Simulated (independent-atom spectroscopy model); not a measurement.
Calculated: angle-resolved photoelectron peak ratio of a uniform film on a substrate, with effective attenuation lengths from TPP-2M inelastic mean free paths (nominal band gaps) corrected for elastic scattering by the single-scattering albedo, Dirac-Hartree-Slater cross sections, magic-angle geometry in the dipole approximation. Angles are from the surface normal. Film W (18.64 g/cm³) on MgO (3.58 g/cm³), photon energy 9251.7 eV, peaks W 3p3/2 (film) and Mg 1s (substrate).

Attenuation lengths: 5.82 nm for the film peak in the film, 6.56 nm for the substrate peak in the film and 12.8 nm in the substrate.

Task: The model is R = R∞·[1 − exp(−d/(L_f cos θ))]/exp(−d/(L_s cos θ)), with L_f and L_s the lengths of the film and substrate peaks in the film, and R∞ = 4.671 the ratio of the two bulk signals. How thick is the film?

| emission angle (°) | film/substrate ratio |
| --- | --- |
| 0 | 1.04 |
| 10 | 1.06 |
| 20 | 1.12 |
| 30 | 1.22 |
| 40 | 1.40 |
| 45 | 1.53 |
| 50 | 1.70 |
| 55 | 1.94 |

Result: d = 1.2 nm. At normal emission 1 − exp(−d/L_f) = 0.186 and exp(−d/L_s) = 0.833, which gives R ≈ 1.04.
